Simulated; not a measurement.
SiC (6H polytype), relaxed and computed with several functionals (plane waves, PAW).

```tsv
functional	a (Å)	c (Å)	V (Å³/atom)	gap (eV)	B₀ by P(V) fit (GPa)
HSE06	3.074	15.078	10.28	2.92	233
LDA	3.059	15.011	10.14	1.97	230
PBE	3.095	15.186	10.50	2.02	213
```

All cells were relaxed under the symmetry of their starts (and spin orders); stability against distortions was not tested throughout.

Potentials: the later of the program's two PAW sets.

The program is a plane-wave DFT code.
